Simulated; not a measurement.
Unnamed-code input:

Unnamed-code input:
```yaml
crystal:
  lattice:
    - [6.929898866, 0.0, 0.0]
    - [0.0, 3.4855368102, 0.0]
    - [0.0, 0.0, 8.1739397059]
  atoms:
    - { symbol: Hf, position: [0.0442332755, 0.25, 0.332484071] }
    - { symbol: Hf, position: [0.9557667245, 0.75, 0.667515929] }
    - { symbol: Hf, position: [0.4557667245, 0.75, 0.832484071] }
    - { symbol: Hf, position: [0.5442332755, 0.25, 0.167515929] }
    - { symbol: Si, position: [0.256246165, 0.25, 0.6370173393] }
    - { symbol: Si, position: [0.743753835, 0.75, 0.3629826607] }
    - { symbol: Si, position: [0.243753835, 0.75, 0.1370173393] }
    - { symbol: Si, position: [0.756246165, 0.25, 0.8629826607] }
    - { symbol: Mo, position: [0.3661053149, 0.75, 0.4376985188] }
    - { symbol: Mo, position: [0.6338946851, 0.25, 0.5623014812] }
    - { symbol: Mo, position: [0.1338946851, 0.25, 0.9376985188] }
    - { symbol: Mo, position: [0.8661053149, 0.75, 0.0623014812] }
kpoints:
  mp_grid: { grid: [6, 12, 5] }
hamiltonian:
  xc: r2scan
  pseudopotentials: { kind: paw }
scf:
  occupations: { method: gaussian, width: 0.05 }
relax:
  f_tol: 0.01
  max_steps: 60
  cell: { stress_tol: 0.015 }
output: { eigenvalues: true }
```

Output (shortened):

```
Relaxation: its limit of steps is 60 (relax.max_steps)
Pseudopotentials: kind: paw
Pseudopotential: Hf, paw, valence charge 26
Pseudopotential: Si, paw, valence charge 4
Pseudopotential: Mo, paw, valence charge 14
Functional definition: r2SCAN
Crystal: 12 atoms, lattice volume = 197.437 Å³
Basis set: ecut = 500 eV, 5025 PW (Γ), exchange–correlation on 216×108×240 points (64 copies of the dense FFT grid, shifted against one another)
Bands: 106, of which v1, the nominal top of the filled ones, is band 88 counted from 1 (87 counted from 0)
Symmetry: 8 space group operations
Space group: Pnma (ITA 62), of the structure as read, at distance tolerance 5.8e-5 Å
k-points: 84 of 360
PAW frozen core: Hf, regenerated for the run's functional
PAW frozen core: Si, regenerated for the run's functional
PAW frozen core: Mo, regenerated for the run's functional
Initial wavefunctions: pseudopotential atomic-orbital guess
Eigensolver: davidson
Functional: x = r2scan, c = r2scan; τ floored in thin density (d = 2e-4 eV/Å³)
all-band conjugate gradients solve this SCF's bands
SCF 1 converged in 8 iterations: F = -85367.779256 eV  dr2 = 5.63e-8
relax step   1: F+E_penalty+E_count = -85367.77925594 eV  Δ(F+E_penalty+E_count) = +0.000e0 eV  max|allowed force component| = 2.949e-2 eV/Å  Δτ_max = 0.0000 Å  P = -0.017 GPa  Ω = 197.437 Å³  (8 SCF iters, dr2 threshold 1.00e-7 eV, accepted)
density extrapolation: transplant  |δρ|_rms = 5.888e-2 e/Å³  SAD shift = 3.089e-2 e/Å³
Crystal: 12 atoms, lattice volume = 197.472 Å³
Basis set: ecut = 500 eV, 5021 PW (Γ), exchange–correlation on 216×108×240 points (64 copies of the dense FFT grid, shifted against one another)
Initial density: handed on by an earlier stage of this run
Initial wavefunctions: those handed on with the density
SCF 2 converged in 7 iterations: F = -85367.778870 eV  dr2 = 9.23e-8
relax step   2: F+E_penalty+E_count = -85367.77886987 eV  Δ(F+E_penalty+E_count) = +3.861e-4 eV  max|allowed force component| = 2.713e-2 eV/Å  Δτ_max = 0.0061 Å  P = +0.002 GPa  Ω = 197.472 Å³  energy of the carried Pulay correction = -7.596e-6 eV  (7 SCF …
density extrapolation: transplant  |δρ|_rms = 5.888e-2 e/Å³  SAD shift = 2.223e-2 e/Å³
Crystal: 12 atoms, lattice volume = 197.409 Å³
Basis set: ecut = 500 eV, 5017 PW (Γ), exchange–correlation on 216×108×240 points (64 copies of the dense FFT grid, shifted against one another)
SCF 3 converged in 10 iterations: F = -85367.779829 eV  dr2 = 1.01e-11
relax step   3: F+E_penalty+E_count = -85367.77982876 eV  Δ(F+E_penalty+E_count) = -5.728e-4 eV  max|allowed force component| = 8.190e-3 eV/Å  Δτ_max = 0.0021 Å  P = +0.029 GPa  Ω = 197.409 Å³  energy of the carried Pulay correction = +6.051e-6 eV  (10 SCF iters, accepted)
density extrapolation: transplant  |δρ|_rms = 5.889e-2 e/Å³  SAD shift = 4.308e-3 e/Å³
Crystal: 12 atoms, lattice volume = 197.452 Å³
SCF 4 converged in 7 iterations: F = -85367.779830 eV  dr2 = 1.29e-9
relax step   4: F+E_penalty+E_count = -85367.77983017 eV  Δ(F+E_penalty+E_count) = -1.413e-6 eV  max|allowed force component| = 5.513e-3 eV/Å  Δτ_max = 0.0009 Å  P = -0.010 GPa  Ω = 197.452 Å³  energy of the carried Pulay correction = -3.340e-6 eV  (7 SCF …
density extrapolation: transplant  |δρ|_rms = 5.888e-2 e/Å³  SAD shift = 2.710e-3 e/Å³
Crystal: 12 atoms, lattice volume = 197.444 Å³
SCF 5 converged in 7 iterations: F = -85367.779841 eV  dr2 = 4.06e-10
relax step   5: F+E_penalty+E_count = -85367.77984095 eV  Δ(F+E_penalty+E_count) = -1.079e-5 eV  max|allowed force component| = 5.236e-4 eV/Å  Δτ_max = 0.0006 Å  P = -0.004 GPa  Ω = 197.444 Å³  energy of the carried Pulay correction = -1.502e-6 eV  (7 SCF …
Crystal: 12 atoms, lattice volume = 197.444 Å³
Initial wavefunctions: pseudopotential atomic-orbital guess (no wavefunctions were taken with the density)
SCF 6 converged in 6 iterations: F = -85367.779850 eV  dr2 = 7.18e-13
relax step   6: F+E_penalty+E_count = -85367.77984991 eV  Δ(F+E_penalty+E_count) = -8.953e-6 eV  max|allowed force component| = 5.254e-4 eV/Å  Δτ_max = 0.0000 Å  P = -0.004 GPa  Ω = 197.444 Å³  stress off target by 7.07e-3 GPa  SCF on the basis re-selected at …
SCF converged after 6 iterations
Stability not checked: this state was not tested for a lower state beside it, because too few of the mixer's solves of this state at the end of the SCF gave a …
Free energy (F): -85367.779850 eV
Harris-Foulkes:  -85367.779850 eV  (|F-HF|=0.00e0)
Internal energy: -85367.772927 eV  (E = F + TS)
E sigma→0 (E₀):  -85367.776388 eV
Entropy (-TS):   -0.006923 eV (-0.577 meV/atom)
Fermi energy:    18.723586 eV
--- Per-component energies (eV) ---
  E_band       = -239.489603
  E_kinetic    = 3630.344358
  E_local      = -26250.713385  (includes V_loc(G=0)·N_el)
  E_nonlocal   = -4325.543421
  E_hartree    = 11941.286754
  E_xc         = -2061.845615
  E_vxc        = -2409.739763  (∫ρ·V_xc dr)
  E_paw        = -42754.591969  (= ΣΔE_a)
  E_vpaw       = 5099.629202  (= ΣTr[D̂ρ^β])
  E_aug_tail   = 0.000016  (compensation charges beyond the density's cutoff)
  E_vtau       = 133.959852  (kinetic-family band-sum trace: ∫τ·v_τ [+ j·A + Jᵃ·Aᵃ] dr)
  E_ewald      = -25546.805207
  E_core_change = 0.095541  (= ΣΔE_core)
  E_smearing   = -0.006923  (= −TS)
  E_closure    =  0.000000  (closes the sum)
  Σ components = -85367.779850   (vs F -85367.779850, Δ=0.00e0)
--- Forces (eV/Å), atoms counted from 1 ---
  atom   1  Hf     0.00016757     0.00000000    -0.00005321
  atom   2  Hf    -0.00016757     0.00000000     0.00005321
  atom   3  Hf    -0.00016757     0.00000000    -0.00005321
  atom   4  Hf     0.00016757     0.00000000     0.00005321
  atom   5  Si     0.00052540     0.00000000     0.00026450
  atom   6  Si    -0.00052540     0.00000000    -0.00026450
  atom   7  Si    -0.00052540     0.00000000     0.00026450
  atom   8  Si     0.00052540     0.00000000    -0.00026450
  atom   9  Mo     0.00016959     0.00000000     0.00043753
  atom  10  Mo    -0.00016959     0.00000000    -0.00043753
  atom  11  Mo    -0.00016959     0.00000000     0.00043753
  atom  12  Mo     0.00016959     0.00000000    -0.00043753
  max |Σ_I F_I| component: 1.73e-18 eV/Å
--- Stress (GPa, compression-positive) ---
       -0.003870       0.000000       0.000000
        0.000000      -0.001944       0.000000
        0.000000       0.000000      -0.007070
  P = ⅓ Tr σ = -0.0043 GPa (-0.043 kbar)
  The stress holds the Pulay correction. Without it, at fixed plane waves, as pw.x and ABINIT print it: P = -0.0388 GPa
  The stress includes an estimate of the error left by incomplete SCF convergence (largest component 0.0000 GPa).
--- Band table (eV; the first three rows and the last of 84) ---
  k-point 0: bands = ["-44.9340", "-44.9286", "-44.9200", "-44.9161", "-44.1709", "-44.1683", "-44.0517", "-44.0502", "-17.7429", "-17.7390", "-17.6575", "-17.6536", "-17.5943", "-17.5831", "-17.4569", "-17.4563", "-17.3247", "-17.3225", "-17.2047", …
  k-point 1: bands = ["-44.9335", "-44.9292", "-44.9196", "-44.9164", "-44.1707", "-44.1685", "-44.0516", "-44.0503", "-17.7425", "-17.7394", "-17.6571", "-17.6540", "-17.5933", "-17.5842", "-17.4569", "-17.4563", "-17.3245", "-17.3227", "-17.2042", …
  k-point 2: bands = ["-44.9322", "-44.9306", "-44.9185", "-44.9173", "-44.1700", "-44.1692", "-44.0512", "-44.0507", "-17.7415", "-17.7403", "-17.6562", "-17.6550", "-17.5905", "-17.5871", "-17.4567", "-17.4566", "-17.3239", "-17.3233", "-17.2028", …
  k-point 83: bands = ["-44.9174", "-44.9174", "-44.9174", "-44.9174", "-44.1054", "-44.1054", "-44.1054", "-44.1054", "-17.8106", "-17.8106", "-17.8106", "-17.8106", "-17.5099", "-17.5099", "-17.5099", "-17.5099", "-17.2493", "-17.2493", "-17.2493", …
  band table: 106 of 106 bands, residual norms ≤ 1.0e-3 eV
--- Relaxed structure (5 steps of the walk, 4 accepted, 1 SCFs on fresh bases) ---
  F+E_penalty+E_count = -85367.77984991 eV   max|allowed force component| = 5.254e-4 eV/Å   (the final SCF, on the basis selected at the relaxed cell)
to start a new deck from the relaxed geometry:
  cell:  # Å, volume = 197.4437 Å³
    - [6.922157340290804, 0.0, 0.0]
    - [0.0, 3.492011390245183, 0.0]
    - [0.0, 0.0, 8.16819764842746]
  atoms:
    - { symbol: Hf, position: [0.04394773462868606, 0.24999999999999997, 0.33240313894888923] }
    - { symbol: Hf, position: [0.956052265371314, 0.75, 0.6675968610511106] }
    - { symbol: Hf, position: [0.45605226537131394, 0.75, 0.8324031389488892] }
    - { symbol: Hf, position: [0.5439477346286861, 0.24999999999999997, 0.16759686105111063] }
    - { symbol: Si, position: [0.25630916433246564, 0.24999999999999997, 0.637013131911729] }
    - { symbol: Si, position: [0.7436908356675344, 0.75, 0.36298686808827085] }
    - { symbol: Si, position: [0.24369083566753438, 0.75, 0.1370131319117291] }
    - { symbol: Si, position: [0.7563091643324656, 0.24999999999999997, 0.8629868680882707] }
    - { symbol: Mo, position: [0.3662466151513185, 0.75, 0.4376966387802015] }
    - { symbol: Mo, position: [0.6337533848486816, 0.24999999999999997, 0.5623033612197984] }
    - { symbol: Mo, position: [0.13375338484868146, 0.24999999999999997, 0.9376966387802014] }
    - { symbol: Mo, position: [0.8662466151513185, 0.75, 0.06230336121979846] }
```

Cost: very roughly 22 core-minutes on shared cores.

The workflow started from a Materials Project entry (that database holds measured and hypothetical structures alike); the Crystallography Open Database copy checked does not list it. Its standing as an ambient phase is unchecked. The r²SCAN relaxation kept the symmetry of its start; whether a distortion lowers the energy is not shown. No spin polarisation was allowed. Spin–orbit coupling is left out wherever it is not named.

Potentials: the later of the program's two PAW sets.

The unnamed code is a plane-wave DFT program.
